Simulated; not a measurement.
SrFeO3:
```yaml
crystal:
  lattice:
    - [3.78339, 0.00000, 0.00000]
    - [0.00000, 3.78339, 0.00000]
    - [0.00000, 0.00000, 3.78339]
  atoms:
    - { symbol: Sr, position: [0.00000, 0.00000, 0.00000] }
    - { symbol: Fe, position: [0.50000, 0.50000, 0.50000] }
    - { symbol: O, position: [0.00000, 0.50000, 0.50000] }
    - { symbol: O, position: [0.50000, 0.00000, 0.50000] }
    - { symbol: O, position: [0.50000, 0.50000, 0.00000] }
```

Relaxed with PBEsol. The run started spin-polarised and ended ferromagnetic. Special points in fractions of this cell's reciprocal vectors: Γ (0.000, 0.000, 0.000); X (0.000, 0.500, 0.000); M (0.500, 0.500, 0.000); R (0.500, 0.500, 0.500).

### Question
List the band energies nearest the Fermi level at these points for PBEsol (plane waves, PAW).

### Answer
In eV from the Fermi level; about four levels below and three above (degenerate sets whole), none deeper than 8.9 eV; points with the same levels are listed once.

```tsv
k	below	above
Γ ↑	-2.10 -2.10 -1.40 -1.40 -1.40	4.84 4.84 6.20
X ↑	-1.97 -1.97 -0.95 -0.95	0.67 6.93 7.23
M ↑	-1.24 -1.24 -1.07 -0.87	2.91 7.78 7.97
R ↑	-1.04 -1.04 -1.04 -0.97 -0.97 -0.97	2.92 2.92 6.64 6.64 6.64
Γ ↓	-1.13 -1.13 -1.13 -0.83 -0.83 -0.83	0.48 0.48 4.94 4.94
X ↓	-2.81 -1.70 -1.70 -0.76	0.49 1.04 1.04
M ↓	-3.78 -2.24 -2.24 -0.66	0.94 0.94 1.08
R ↓	-4.63 -4.63 -4.63 -0.56 -0.56 -0.56	1.35 1.35 1.35
```

Space group Pm-3m (cubic perovskite). The workflow started from a Materials Project entry (that database holds measured and hypothetical structures alike); the Crystallography Open Database copy checked does not list it. Whether it is the stable phase at ambient conditions was not checked. The cell was relaxed with PBEsol under the symmetry of its start; its stability against distortions is not shown here. The final state is ferromagnetic, chosen from 4 collinear starts compared on coarse meshes (ties went to the first, and starts can fall back to one state), not a proven ground state. No Hubbard U is applied. The compound may be a true metal, but semilocal functionals without U, or a wrong spin order, can also close a gap. Spin–orbit coupling is left out wherever it is not named.

Potentials: the later of the program's two PAW sets.
